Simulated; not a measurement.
CaSi$_{2}$:
```yaml
crystal:
  lattice:
    - [3.89139, 0.00000, 0.00000]
    - [-1.94569, 3.37004, 0.00000]
    - [0.00000, 0.00000, 4.93946]
  atoms:
    - { symbol: Ca, position: [0.00000, 0.00000, 0.00000] }
    - { symbol: Si, position: [0.33333, 0.66667, 0.41334] }
    - { symbol: Si, position: [0.66667, 0.33333, 0.58666] }
```

Relaxed with PBE. Special points in fractions of this cell's reciprocal vectors: Γ (0.000, 0.000, 0.000); M (0.500, 0.000, 0.000); K (0.333, 0.333, 0.000); A (0.000, 0.000, 0.500); L (0.500, 0.000, 0.500); H (0.333, 0.333, 0.500).

List the band energies nearest the Fermi level at these points for PBE (plane waves, PAW).

In eV from the Fermi level; about four levels below and three above (degenerate sets whole), none deeper than 8.9 eV; points with the same levels are listed once.

| k | below | above |
|---|---|---|
| Γ | -4.21 -2.10 -1.62 -1.62 | 1.14 2.02 2.02 |
| M | -3.13 -2.93 -0.82 -0.47 | 1.21 1.83 1.87 |
| K | -8.30 -8.30 -5.32 -2.08 -2.08 | 1.52 1.52 2.72 |
| A | -6.08 -1.32 -1.32 | 0.82 0.82 1.33 |
| L | -7.56 -3.38 -3.12 -2.64 | 0.33 1.98 2.74 |
| H | -8.29 -8.29 -4.88 -2.63 -2.63 | 0.63 2.94 2.94 |

Space group P-3m1. The workflow started from an entry of the Crystallography Open Database (COD). Whether it is the stable phase at ambient conditions was not checked. The PBE relaxation kept the symmetry of its start; whether a distortion lowers the energy is not shown.

Potentials: the later of the program's two PAW sets.
